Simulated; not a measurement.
With DFT-PBE with PAW potentials, CdNi₃N in the anti-perovskite structure (Pm-3m) relaxes to a = 3.856 Å. Cd has 12 nearest neighbours from 2.73 Å (cuboctahedral); N has 6 nearest neighbours from 1.93 Å (octahedral). Its formation energy from the elements is -0.054 eV/atom, with no fitted shifts.

Electronic character: metallic (no gap). Gap from PBE with spin–orbit coupling: none (metallic).

The bulk modulus is 183 GPa. The relaxed-ion elastic constants in GPa are C11 = 286, C12 = 132, C44 = 58.8. The elastic constants imply a Debye temperature near 405 K. The highest mode at Γ lies at 489 cm⁻¹. Bader charges are Cd +0.22, Ni +0.32, N -1.19 e.

The first step of the workflow began from a Materials Project structure, measured or hypothetical; the Crystallography Open Database files this formula in space group No. 221, but the cells were not matched. Its standing as an ambient phase is unchecked. Symmetry was held in the PBE relaxation; of distortions, only those at the zone centre were tested. No spin polarisation was allowed. With an odd number of electrons in the cell and no spin polarisation, the count alone makes it a metal. As this level gives no gap, shear constants depend on the k-mesh and smearing (Fermi–Dirac, 0.1 eV here). As this level gives no gap, phonon frequencies hold no LO–TO term and depend on the k-mesh and smearing (Fermi–Dirac, 0.1 eV here). The references are the lowest solids computed at this level, not always the standard phases (solids in place of the gases). Spin–orbit coupling is left out wherever it is not named.

Potentials: the later of the program's two PAW sets.
